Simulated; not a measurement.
Input:

Input:
```yaml
crystal:
  lattice:
    - [-2.1543512999, 2.1543512999, 5.0701740312]
    - [2.1543512999, -2.1543512999, 5.0701740312]
    - [2.1543512999, 2.1543512999, -5.0701740312]
  atoms:
    - { symbol: La, position: [0.0, 0.0, 0.0] }
    - { symbol: Ge, position: [0.6374513223, 0.6374513223, 0.0] }
    - { symbol: Ge, position: [0.3625486777, 0.3625486777, 0.0] }
    - { symbol: Ru, position: [0.25, 0.75, 0.5] }
    - { symbol: Ru, position: [0.75, 0.25, 0.5] }
kpoints:
  mp_grid: { grid: [13, 13, 13] }
  band_path:
    path:
      - [[0.0, 0.0, 0.0], [0.0, 0.0, 0.5], [0.25, 0.25, 0.25], [0.0, 0.5, 0.0], [0.0, 0.0, 0.0], [0.5, 0.5, -0.5], [0.295136442, 0.704863558, -0.295136442]]  # Γ-X-P-N-Γ-M-S
      - [[-0.295136442, 0.295136442, 0.295136442], [0.0, 0.0, 0.0]]  # S_0-Γ
      - [[0.0, 0.0, 0.5], [-0.090272884, 0.090272884, 0.5]]  # X-R
      - [[0.5, 0.5, -0.090272884], [0.5, 0.5, -0.5]]  # G-M
    npoints: 12
hamiltonian:
  xc: r2scan
  pseudopotentials: { paw: { folder: ./paw }, kind: paw }
scf:
  n_extra_bands: 10
  convergence: { dr2_threshold: 0.0000000001 }
  occupations: { method: gaussian, width: 0.05 }
checkpoint: { write: metal.run }
output:
  forces: true
  stress: true
  eigenvalues: true
  cutoff_correction: 700 eV
  dos:
    e_range: [-15.0, 12.0]
    de: 0.05
    nscf_kmesh: { grid: [20, 20, 20] }
    projected: { site_lists: { cell: [Ge, La, Ru] } }
```

Output (shortened):

```
La: projections on atomic orbitals take those of the free atom [Kr 4d10] 4f0 5s2 5p6 5d1 6s2, of charge +0.00 (hamiltonian.pseudopotentials.projection_atoms) …
Pseudopotential: La, paw, valence charge 11
Pseudopotential: Ge, paw, valence charge 14
Pseudopotential: Ru, paw, valence charge 16
Functional definition: r2SCAN
Crystal: 5 atoms, lattice volume = 94.127 Å³
Basis set: ecut = 500 eV, 2395 PW (Γ), exchange–correlation on 180×180×180 points (64 copies of the dense FFT grid, shifted against one another)
Bands: 46, of which v1, the nominal top of the filled ones, is band 36 counted from 1 (35 counted from 0)
Symmetry: 16 space group operations
Space group: I4/mmm (ITA 139), of the structure as read, at distance tolerance 4.5e-5 Å
k-points: 196 of 2197
SCF iter   1: F=—  HF=-26660.579195 eV  |F-HF|=—  |Δ(HF+E_count)|=         —  Δρ=1.62e-1  dr2=5.23e1  dr2_τ=1.46e0  ethr=3.10e-3  ⟨swp⟩=6.0  Hψ=30150  notcnv=0
preconditioner: auto → Kerker (q_TF=auto, 2.603 Å⁻¹)
SCF iter   2: F=—  HF=-26656.095186 eV  |F-HF|=—  |Δ(HF+E_count)|=    4.48e0  Δρ=5.84e-2  dr2=4.93e0  dr2_τ=2.39e0  ethr=3.10e-3  ⟨swp⟩=4.2  Hψ=21673  notcnv=0  defer=972
SCF iter   3: F=—  HF=-26655.874946 eV  |F-HF|=—  |Δ(HF+E_count)|=   2.20e-1  Δρ=2.50e-2  dr2=5.38e-1  dr2_τ=1.71e-2  ethr=3.10e-3  ⟨swp⟩=3.2  Hψ=14722  notcnv=0  defer=1131
SCF iter   4: F=—  HF=-26655.878109 eV  |F-HF|=—  |Δ(HF+E_count)|=   3.16e-3  Δρ=5.98e-3  dr2=3.95e-2  dr2_τ=1.29e-2  ethr=7.58e-4  ⟨swp⟩=4.6  Hψ=23024  notcnv=0  defer=909
SCF iter   5: F=—  HF=-26655.879387 eV  |F-HF|=—  |Δ(HF+E_count)|=   1.28e-3  Δρ=3.88e-3  dr2=1.89e-2  dr2_τ=6.33e-4  ethr=5.56e-5  ⟨swp⟩=2.4  Hψ=15336  notcnv=0  defer=847
SCF iter   6: F=—  HF=-26655.879308 eV  |F-HF|=—  |Δ(HF+E_count)|=   7.94e-5  Δρ=1.32e-3  dr2=2.33e-3  dr2_τ=3.33e-5  ethr=2.66e-5  ⟨swp⟩=3.2  Hψ=15503  notcnv=0  defer=847
SCF iter   7: F=—  HF=-26655.878679 eV  |F-HF|=—  |Δ(HF+E_count)|=   6.29e-4  Δρ=4.97e-4  dr2=3.58e-4  dr2_τ=6.22e-6  ethr=3.28e-6  ⟨swp⟩=2.1  Hψ=14710  notcnv=0  defer=845
SCF iter   8: F=—  HF=-26655.878777 eV  |F-HF|=—  |Δ(HF+E_count)|=   9.79e-5  Δρ=1.78e-4  dr2=5.37e-5  dr2_τ=7.46e-7  ethr=5.05e-7  ⟨swp⟩=2.1  Hψ=14220  notcnv=0  defer=830
SCF iter  14: F=-26655.878775 eV  HF=-26655.878775 eV  |F-HF|=1.46e-11  |Δ(HF+E_count)|=  2.18e-11  Δρ=1.33e-7  dr2=2.15e-11  dr2_τ=2.80e-12  ethr=1.00e-12  ⟨swp⟩=11.0  Hψ=40672  notcnv=0
SCF 1 converged in 14 iterations: F = -26655.878775 eV  dr2 = 2.15e-11
NSCF: frozen V_eff on 112 k-points
NSCF: frozen V_eff on 641 k-points
WARN: pass on a band path, mesh or list of k-points …
SCF converged after 14 iterations
Free energy (F): -26655.878775 eV
Harris-Foulkes:  -26655.878775 eV  (|F-HF|=1.46e-11)
Internal energy: -26655.876467 eV  (E = F + TS)
E sigma→0 (E₀):  -26655.877621 eV
Entropy (-TS):   -0.002308 eV (-0.462 meV/atom)
Estimated correction to a cutoff of 700 eV: -0.006127 eV
Fermi energy:    15.194345 eV
--- Per-component energies (eV) ---
  E_band       = -495.688853
  E_kinetic    = 1297.333745
  E_local      = -8323.433980  (includes V_loc(G=0)·N_el)
  E_nonlocal   = 1355.831211
  E_hartree    = 3587.737766
  E_xc         = -595.751303
  E_vxc        = -776.431188  (∫ρ·V_xc dr)
  E_paw        = -16535.539203  (= ΣΔE_a)
  E_vpaw       = -1274.796642  (= ΣTr[D̂ρ^β])
  E_aug_tail   = 0.001273  (compensation charges beyond the density's cutoff)
  E_vtau       = 50.331388  (kinetic-family band-sum trace: ∫τ·v_τ [+ j·A + Jᵃ·Aᵃ] dr)
  E_ewald      = -7439.330773
  E_core_change = -2.725203  (= ΣΔE_core)
  E_smearing   = -0.002308  (= −TS)
  E_closure    = 0.000000  (closes the sum)
  Σ components = -26655.878775   (vs F -26655.878775, Δ=0.00e0)
  [band-id]    e_kinetic+e_local+e_nonlocal+2·e_hartree+e_vxc+e_vpaw+e_augmentation_tail+e_vtau = -495.688661   (vs E_band -495.688853, Δ=1.92e-4)
--- Forces (eV/Å), atoms counted from 1 ---
  atom   1  La     0.00000000     0.00000000     0.00000000
  atom   2  Ge     0.00000000     0.00000000     0.00050257
  atom   3  Ge     0.00000000     0.00000000    -0.00050257
  atom   4  Ru     0.00000000     0.00000000     0.00000000
  atom   5  Ru     0.00000000     0.00000000     0.00000000
  max |Σ_I F_I| component: 2.26e-17 eV/Å
--- Stress (GPa, compression-positive) ---
       -0.012451       0.000000       0.000000
        0.000000      -0.012451       0.000000
        0.000000       0.000000      -0.010968
  P = ⅓ Tr σ = -0.0120 GPa (-0.120 kbar)
--- Band table (eV; the first three rows and the last of 196) ---
  k-point 0: bands = ["-59.0019", "-58.9743", "-28.4119", "-28.4119", "-28.2459", "-28.2459", "-28.1728", "-28.1336", "-18.4309", "-9.5320", "-9.4967", "-9.4967", "-9.4624", "-9.4624", "-9.4521", "-9.4499", "-9.4417", "-9.4367", "-9.4209", "-1.7217", …
  k-point 1: bands = ["-59.0011", "-58.9751", "-28.4133", "-28.4016", "-28.2569", "-28.2449", "-28.1715", "-28.1347", "-18.4292", "-9.5321", "-9.4974", "-9.4973", "-9.4635", "-9.4630", "-9.4514", "-9.4498", "-9.4417", "-9.4364", "-9.4211", "-1.7451", …
  k-point 2: bands = ["-58.9989", "-58.9773", "-28.4171", "-28.3729", "-28.2874", "-28.2423", "-28.1681", "-28.1375", "-18.4244", "-9.5325", "-9.4994", "-9.4989", "-9.4661", "-9.4644", "-9.4497", "-9.4495", "-9.4418", "-9.4354", "-9.4218", "-1.8027", …
  k-point 195: bands = ["-59.0015", "-58.9747", "-28.4098", "-28.4096", "-28.2485", "-28.2483", "-28.1730", "-28.1339", "-18.4256", "-9.5317", "-9.4979", "-9.4973", "-9.4625", "-9.4618", "-9.4564", "-9.4455", "-9.4413", "-9.4321", "-9.4254", "-1.8014", …
```

Cost: very roughly 5 core-minutes on shared cores.

The workflow started from a Materials Project entry (that database holds measured and hypothetical structures alike); the Crystallography Open Database copy checked does not list it. Its standing as an ambient phase is unchecked. The r²SCAN relaxation kept the symmetry of its start; whether a distortion lowers the energy is not shown. No spin polarisation was allowed. Spin–orbit coupling is left out wherever it is not named.

Potentials: the earlier of the program's two PAW sets. The files were generated under PBE; for other functionals the program regenerates the frozen cores, and for LDA and PBEsol the local potential too.

The program is a plane-wave DFT code.
